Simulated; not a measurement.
Input:

Input:
```yaml
crystal:
  lattice:
    - [6.4004333578, 0.0, 0.0]
    - [0.0, 6.2938350089, 0.0]
    - [0.0, 0.0, 4.9832160569]
  atoms:
    - { symbol: Mg, position: [0.518274792, 0.75, 0.1267380406] }
    - { symbol: Mg, position: [0.481725208, 0.25, 0.8732619594] }
    - { symbol: Mg, position: [0.981725208, 0.25, 0.6267380406] }
    - { symbol: Mg, position: [0.018274792, 0.75, 0.3732619594] }
    - { symbol: Ni, position: [0.6741121655, 0.9465512579, 0.5996811783] }
    - { symbol: Ni, position: [0.3258878345, 0.0534487421, 0.4003188217] }
    - { symbol: Ni, position: [0.8258878345, 0.0534487421, 0.0996811783] }
    - { symbol: Ni, position: [0.1741121655, 0.9465512579, 0.9003188217] }
    - { symbol: Ni, position: [0.1741121655, 0.5534487421, 0.9003188217] }
    - { symbol: Ni, position: [0.8258878345, 0.4465512579, 0.0996811783] }
    - { symbol: Ni, position: [0.3258878345, 0.4465512579, 0.4003188217] }
    - { symbol: Ni, position: [0.6741121655, 0.5534487421, 0.5996811783] }
    - { symbol: P, position: [0.1262854767, 0.25, 0.1231745745] }
    - { symbol: P, position: [0.8737145233, 0.75, 0.8768254255] }
    - { symbol: P, position: [0.3737145233, 0.75, 0.6231745745] }
    - { symbol: P, position: [0.6262854767, 0.25, 0.3768254255] }
kpoints:
  mp_grid: { grid: [7, 7, 8] }
  band_path:
    path:
      - [[0.0, 0.0, 0.0], [0.5, 0.0, 0.0], [0.5, 0.5, 0.0], [0.0, 0.5, 0.0], [0.0, 0.0, 0.0], [0.0, 0.0, 0.5], [0.5, 0.0, 0.5], [0.5, 0.5, 0.5], [0.0, 0.5, 0.5], [0.0, 0.0, 0.5]]  # Γ-X-S-Y-Γ-Z-U-R-T-Z
      - [[0.5, 0.0, 0.0], [0.5, 0.0, 0.5]]  # X-U
      - [[0.0, 0.5, 0.0], [0.0, 0.5, 0.5]]  # Y-T
      - [[0.5, 0.5, 0.0], [0.5, 0.5, 0.5]]  # S-R
    npoints: 5
hamiltonian:
  xc: r2scan
  pseudopotentials: { kind: paw }
scf:
  n_extra_bands: 32
  convergence: { dr2_threshold: 0.0000000001 }
  occupations: { method: gaussian, width: 0.05 }
checkpoint: { write: metal.run }
output:
  forces: true
  stress: true
  eigenvalues: true
  cutoff_correction: 700 eV
  dos:
    e_range: [-15.0, 12.0]
    de: 0.05
    nscf_kmesh: { grid: [10, 10, 13] }
    projected: { site_lists: { cell: [Mg, Ni, P] } }
```

Output (shortened):

```
Pseudopotential: Mg, paw, valence charge 10
Pseudopotential: Ni, paw, valence charge 18
Pseudopotential: P, paw, valence charge 5
Functional definition: r2SCAN
Crystal: 16 atoms, lattice volume = 200.740 Å³
Basis set: ecut = 500 eV, 5139 PW (Γ), exchange–correlation on 192×192×160 points (64 copies of the dense FFT grid, shifted against one another)
Bands: 134, of which v1, the nominal top of the filled ones, is band 102 counted from 1 (101 counted from 0)
Symmetry: 8 space group operations
Space group: Pnma (ITA 62), of the structure as read, at distance tolerance 5.9e-5 Å
k-points: 80 of 392
SCF iter   1: F=—  HF=-57513.349186 eV  |F-HF|=—  |Δ(HF+E_count)|=         —  Δρ=2.97e-2  dr2=1.38e0  dr2_τ=4.45e-1  ethr=1.77e-3  ⟨swp⟩=6.0  Hψ=43481  notcnv=0  defer=1086
preconditioner: auto → Kerker (q_TF=auto, 2.736 Å⁻¹)
SCF iter   2: F=—  HF=-57513.910208 eV  |F-HF|=—  |Δ(HF+E_count)|=   5.61e-1  Δρ=2.11e-2  dr2=4.21e-1  dr2_τ=9.79e-3  ethr=6.78e-4  ⟨swp⟩=3.0  Hψ=17464  notcnv=0  defer=1996
SCF iter   3: F=—  HF=-57513.832497 eV  |F-HF|=—  |Δ(HF+E_count)|=   7.77e-2  Δρ=9.12e-3  dr2=1.50e-1  dr2_τ=4.85e-4  ethr=2.06e-4  ⟨swp⟩=3.0  Hψ=13729  notcnv=0  defer=1996
SCF iter   4: F=—  HF=-57513.814861 eV  |F-HF|=—  |Δ(HF+E_count)|=   1.76e-2  Δρ=1.98e-3  dr2=7.72e-3  dr2_τ=1.77e-4  ethr=7.35e-5  ⟨swp⟩=2.0  Hψ=12923  notcnv=0  defer=1996
SCF iter   5: F=—  HF=-57513.816510 eV  |F-HF|=—  |Δ(HF+E_count)|=   1.65e-3  Δρ=1.55e-3  dr2=3.40e-3  dr2_τ=7.41e-5  ethr=3.78e-6  ⟨swp⟩=2.0  Hψ=16952  notcnv=0  defer=1996
SCF iter   6: F=—  HF=-57513.816869 eV  |F-HF|=—  |Δ(HF+E_count)|=   3.60e-4  Δρ=9.90e-4  dr2=1.66e-3  dr2_τ=4.48e-6  ethr=1.67e-6  ⟨swp⟩=2.0  Hψ=13653  notcnv=0  defer=1996
SCF iter   7: F=—  HF=-57513.816776 eV  |F-HF|=—  |Δ(HF+E_count)|=   9.37e-5  Δρ=5.17e-4  dr2=4.09e-4  dr2_τ=1.50e-6  ethr=8.13e-7  ⟨swp⟩=1.0  Hψ=8725  notcnv=0  defer=1996
SCF iter   8: F=—  HF=-57513.816738 eV  |F-HF|=—  |Δ(HF+E_count)|=   3.81e-5  Δρ=3.88e-5  dr2=4.68e-6  dr2_τ=1.04e-7  ethr=2.00e-7  ⟨swp⟩=2.0  Hψ=11981  notcnv=0  defer=1996
SCF iter  13: F=-57513.816746 eV  HF=-57513.816746 eV  |F-HF|=4.37e-11  |Δ(HF+E_count)|=  1.31e-10  Δρ=8.82e-8  dr2=1.33e-11  dr2_τ=3.18e-13  ethr=1.00e-12  ⟨swp⟩=12.1  Hψ=61929  notcnv=0
SCF 1 converged in 13 iterations: F = -57513.816746 eV  dr2 = 1.33e-11
NSCF: frozen V_eff on 64 k-points
NSCF: frozen V_eff on 252 k-points
SCF converged after 13 iterations
Free energy (F): -57513.816746 eV
Harris-Foulkes:  -57513.816746 eV  (|F-HF|=4.37e-11)
Internal energy: -57513.808699 eV  (E = F + TS)
E sigma→0 (E₀):  -57513.812722 eV
Entropy (-TS):   -0.008047 eV (-0.503 meV/atom)
Estimated correction to a cutoff of 700 eV: -0.026356 eV
Fermi energy:    14.000758 eV
--- Per-component energies (eV) ---
  E_band       = -4104.602376
  E_kinetic    = 2887.782242
  E_local      = -39483.308661  (includes V_loc(G=0)·N_el)
  E_nonlocal   = 5655.113282
  E_hartree    = 16428.047599
  E_xc         = -986.666366
  E_vxc        = -1378.261877  (∫ρ·V_xc dr)
  E_paw        = -16666.700886  (= ΣΔE_a)
  E_vpaw       = -4736.855313  (= ΣTr[D̂ρ^β])
  E_aug_tail   = 0.001818  (compensation charges beyond the density's cutoff)
  E_vtau       = 94.831156  (kinetic-family band-sum trace: ∫τ·v_τ [+ j·A + Jᵃ·Aᵃ] dr)
  E_ewald      = -25345.208974
  E_core_change = -2.868750  (= ΣΔE_core)
  E_smearing   = -0.008047  (= −TS)
  E_closure    = 0.000000  (closes the sum)
  Σ components = -57513.816746   (vs F -57513.816746, Δ=0.00e0)
  [band-id]    e_kinetic+e_local+e_nonlocal+2·e_hartree+e_vxc+e_vpaw+e_augmentation_tail+e_vtau = -4104.602157   (vs E_band -4104.602376, Δ=2.19e-4)
--- Forces (eV/Å), atoms counted from 1 ---
  atom   1  Mg    -0.00007854     0.00000000     0.00006145
  atom   2  Mg     0.00007854     0.00000000    -0.00006145
  atom   3  Mg     0.00007854     0.00000000     0.00006145
  atom   4  Mg    -0.00007854     0.00000000    -0.00006145
  atom   5  Ni    -0.00051095    -0.00027854     0.00018711
  atom   6  Ni     0.00051095     0.00027854    -0.00018711
  atom   7  Ni     0.00051095     0.00027854     0.00018711
  atom   8  Ni    -0.00051095    -0.00027854    -0.00018711
  atom   9  Ni    -0.00051095     0.00027854    -0.00018711
  atom  10  Ni     0.00051095    -0.00027854     0.00018711
  atom  11  Ni     0.00051095    -0.00027854    -0.00018711
  atom  12  Ni    -0.00051095     0.00027854     0.00018711
  atom  13  P     -0.00058112     0.00000000    -0.00018862
  atom  14  P      0.00058112     0.00000000     0.00018862
  atom  15  P      0.00058112     0.00000000    -0.00018862
  atom  16  P     -0.00058112     0.00000000     0.00018862
  max |Σ_I F_I| component: 3.04e-18 eV/Å
--- Stress (GPa, compression-positive) ---
        0.000393       0.000000       0.000000
        0.000000       0.005978       0.000000
        0.000000       0.000000       0.002258
  P = ⅓ Tr σ = 0.0029 GPa (0.029 kbar)
--- Band table (eV; the first three rows and the last of 80) ---
  k-point 0: bands = ["-92.9808", "-92.9780", "-92.9760", "-92.9743", "-92.9733", "-92.9716", "-92.9695", "-92.9668", "-64.6494", "-64.6490", "-64.6490", "-64.6486", "-52.1811", "-52.1706", "-52.1633", "-52.1536", "-52.1369", "-52.1252", "-52.1145", …
  k-point 1: bands = ["-92.9807", "-92.9781", "-92.9759", "-92.9742", "-92.9734", "-92.9717", "-92.9694", "-92.9669", "-64.6493", "-64.6491", "-64.6489", "-64.6486", "-52.1806", "-52.1710", "-52.1629", "-52.1539", "-52.1365", "-52.1256", "-52.1140", …
  k-point 2: bands = ["-92.9804", "-92.9784", "-92.9756", "-92.9739", "-92.9737", "-92.9720", "-92.9691", "-92.9672", "-64.6493", "-64.6491", "-64.6489", "-64.6487", "-52.1795", "-52.1721", "-52.1619", "-52.1550", "-52.1352", "-52.1269", "-52.1128", …
  k-point 79: bands = ["-92.9782", "-92.9782", "-92.9774", "-92.9774", "-92.9702", "-92.9702", "-92.9693", "-92.9693", "-64.6491", "-64.6491", "-64.6489", "-64.6489", "-52.1705", "-52.1705", "-52.1669", "-52.1669", "-52.1208", "-52.1208", "-52.1161", …
```

Cost: very roughly 20 core-minutes on shared cores.

The first step of the workflow began from a Materials Project structure, measured or hypothetical; the Crystallography Open Database copy checked does not list it. Whether it is the stable phase at ambient conditions was not checked. The r²SCAN relaxation kept the symmetry of its start; its stability against distortions is not shown here. The run is not spin-polarised.

Potentials: the later of the program's two PAW sets.

The program is a plane-wave DFT code.
